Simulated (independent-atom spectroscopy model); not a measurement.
**DyTiSi: ion backscattering**

Material: DyTiSi, density 6.421 g/cm³ (from a DFT-relaxed cell). Calculated for a thin film: kinematic factor at the mean atomic weight, Rutherford cross section in the laboratory frame with L'Ecuyer screening, area = atoms × cross section. Energy loss, isotope splitting and nuclear resonances are left out, resolution is ideal, and atoms about as light as the ion give no peak.

Input settings:

```yaml
task: "rbs"
elements: ["Dy", "Ti", "Si"]
counts: [1, 1, 1]
density: 6.421   # g/cm^3
ion: "He"
ion_energy: 2.0   # MeV
scattering_angle: 150   # deg
```

Conditions: 2 MeV ⁴He ions, scattering angle 150°.

```
energy (keV)  assignment  relative intensity  kinematic factor  cross section (b/sr)
        1170          Si                 4.4            0.5852                 0.281
        1463          Ti                11.1            0.7314                 0.709
        1824          Dy               100.0            0.9122                  6.39
```

Q: How do the shares of the listed intensity compare with the atomic fractions?

A: Dy: 86.6 % of the intensity, 33.3 % of the atoms; Ti: 9.6 % of the intensity, 33.3 % of the atoms; Si: 3.8 % of the intensity, 33.3 % of the atoms. The Rutherford cross section grows roughly as Z².
